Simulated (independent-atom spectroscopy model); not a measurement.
Sr₃CoN₃: electron backscattering and penetration

Material: Sr₃CoN₃, density 4.586 g/cm³ (from a DFT-relaxed cell). Simulated by single-scattering Monte Carlo in a thick homogeneous target (6000 tracks per energy, so values carry statistical noise): Dirac partial-wave elastic cross sections of free atoms and continuous slowing down by the Joy-Luo formula, without straggling or secondary electrons. Tracks are followed down to 3 % of the beam energy or 100 eV, whichever is larger.

Input settings:

```yaml
task: "sem"
elements: ["Sr", "Co", "N"]
counts: [3, 1, 3]
density: 4.586   # g/cm^3
beam_energy: [3, 7, 50]   # keV
tilt: 30   # deg
```

Beam tilt 30° from the normal.

```tsv
beam (keV)	backscatter coefficient	mean exit energy / beam energy	depth holding 99 % of tracks (nm)	median deposition depth (nm)	radius holding 90 % of exits (nm)
3	0.34	0.69	95	28	54
7	0.35	0.70	350	100	210
50	0.36	0.71	9100	2700	5500
```

Run: 1.3 s of CPU time on 1 thread of Intel(R) Xeon(R) Processor @ 2.60GHz (shared host), peak memory 0.87 GiB.
